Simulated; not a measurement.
Bi₂Se₃:
Space group R-3m, hexagonal axes (No. 166); a = 4.145 Å, b = 4.145 Å, c = 28.435 Å, α = 90.00°, β = 90.00°, γ = 120.00°

| atom | site | symmetry | x | y | z |
|---|---|---|---|---|---|
| Bi | 6c | 3m | 0.0000 | 0.0000 | 0.4009 |
| Se | 3a | -3m | 0.0000 | 0.0000 | 0.0000 |
| Se | 6c | 3m | 0.0000 | 0.0000 | 0.2105 |
(The calculation used a cell of 5 atoms; values per cell refer to that cell.)

Relaxed at zero pressure with PBE+D3(BJ) in a plane-wave PAW code.

Problem. The volume is raised by 9 % and shape and atoms relax at that volume. What pressure results, and how do the axes share the change?

Solution. -1.7 GPa; a 0.9 %, b 0.9 %, c 7.0 %; the energy rises by 17 meV/atom.

Problem. The gap sampled on the k-mesh is 0.16 eV before. And after?

Solution. 0.55 eV.

Problem. Give the new structure.

Solution. 
Space group R-3m, hexagonal axes (No. 166); a = b = 4.182 Å, c = 30.437 Å, α = β = 90.00°, γ = 120.00°

| atom | site | symmetry | x | y | z |
|---|---|---|---|---|---|
| Bi | 6c | 3m | 0.0000 | 0.0000 | 0.3971 |
| Se | 3a | -3m | 0.0000 | 0.0000 | 0.0000 |
| Se | 6c | 3m | 0.0000 | 0.0000 | 0.2181 |

The phase is kept; no other phase was compared at this pressure.

Symmetry was held in the PBE+D3(BJ) relaxation. Spin–orbit coupling is left out wherever it is not named.

Potentials: the later of the program's two PAW sets.
